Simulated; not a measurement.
An input:

Input:
```yaml
crystal:
  lattice:
    - [0.0, 3.2802610156, 3.2802610156]
    - [3.2802610156, 0.0, 3.2802610156]
    - [3.2802610156, 3.2802610156, 0.0]
  atoms:
    - { symbol: Eu, position: [0.0, 0.0, 0.0] }
    - { symbol: Te, position: [0.5, 0.5, 0.5] }
kpoints:
  mp_grid: { grid: [11, 11, 11] }
hamiltonian:
  xc: r2scan
  pseudopotentials: { kind: paw }
magnetization: { spin_polarized: true }
scf:
  occupations: { method: gaussian, width: 0.05 }
relax:
  f_tol: 0.01
  max_steps: 60
  cell: { stress_tol: 0.004 }
output: { eigenvalues: true, populations: true }
```

Q: How many symmetry operations and irreducible k-points will the run report?

A: 48 operations, 56 of 1331 k-points.

Q: With a cutoff of 500 eV, how many plane waves at Γ?

A: 1807.

It took about 60 core-seconds (a rough figure) on shared server cores.

Space group Fm-3m (rock salt). The first step of the workflow began from a Materials Project structure, measured or hypothetical; the Crystallography Open Database files this formula in space group No. 225, but the cells were not matched. Whether it is the stable phase at ambient conditions was not checked. The cell was relaxed with r²SCAN under the symmetry of its start; whether a distortion lowers the energy is not shown. The run started spin-polarised, from site moments left out of the input above, and ended ferromagnetic, an order chosen from 3 collinear starts compared on coarse meshes (ties went to the first, and starts can fall back to one state), not a proven ground state. The 4f shell is in the valence, and the state reached may lie above the lowest one. No Hubbard U is applied. Scalar-relativistic: spin–orbit coupling is off unless named, which matters more the heavier the elements.

Potentials: the later of the program's two PAW sets.

The program is a plane-wave DFT code.
